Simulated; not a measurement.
LaLuO₃ (cubic perovskite, Pm-3m) under volume change, DFT-LDA with PAW potentials, scaled uniformly.

```
V (Å³/atom)  E − E(relaxed) (meV/atom)  P (GPa)  gap on the k-mesh (eV)
-----------  -------------------------  -------  ----------------------
13.037                            70.0    18.90                    1.03
13.467                            29.3    11.56                    1.16
13.897                             7.0     5.32                    1.27
14.326                             0.0     0.01                    1.37
14.756                             6.2    -4.51                    1.47
15.186                            23.5    -8.35                    1.53
15.616                            50.5   -11.62                    1.53
```

Problem. What does a third-order Birch–Murnaghan fit give for V₀, B₀ and B′?

Solution. V₀ = 14.33 Å³/atom, B₀ = 163 GPa, B′ = 4.4.

The cell is a constructed one: a structure type filled with these elements; neither database checked (COD, Materials Project) lists it. Its standing as an ambient phase is unchecked. Symmetry was held in the LDA relaxation. At this level the phase is dynamically unstable (imaginary phonons). Spin–orbit coupling is left out wherever it is not named.

Potentials: the earlier of the program's two PAW sets. The files were generated under PBE; for other functionals the program regenerates the frozen cores, and for LDA and PBEsol the local potential too.
